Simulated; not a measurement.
Zr (hcp (Mg type), space group No. 194) at seven volumes, the unnamed program at the LDA level (PAW), shape and atoms relaxed at each. One row is withheld.

```
V (Å³/atom)  P (GPa)
-----------  -------
19.825         10.92
20.479          6.84
21.132          3.22
21.786          0.00
22.439         -2.87
23.093             ?
23.747         -7.71
```

Fit the shown pressures and predict the withheld one.

P = (3/2)B₀(x^(7/2) − x^(5/2))[1 + (3/4)(B′ − 4)(x − 1)] with x = (V₀/V)^(2/3). Least squares on the six rows gives V₀ = 21.785 Å³/atom, B₀ = 101 GPa, B′ = 2.88. At V = 23.093, x = 0.9619 and P = -5.41 GPa. The run itself gave -5.44 GPa.

Space group P6_3/mmc (hcp (Mg type)). The cell was relaxed with LDA under the symmetry of its start. No spin polarisation was allowed.

Potentials: the earlier of the program's two PAW sets. The files were generated under PBE; for other functionals the program regenerates the frozen cores, and for LDA and PBEsol the local potential too.
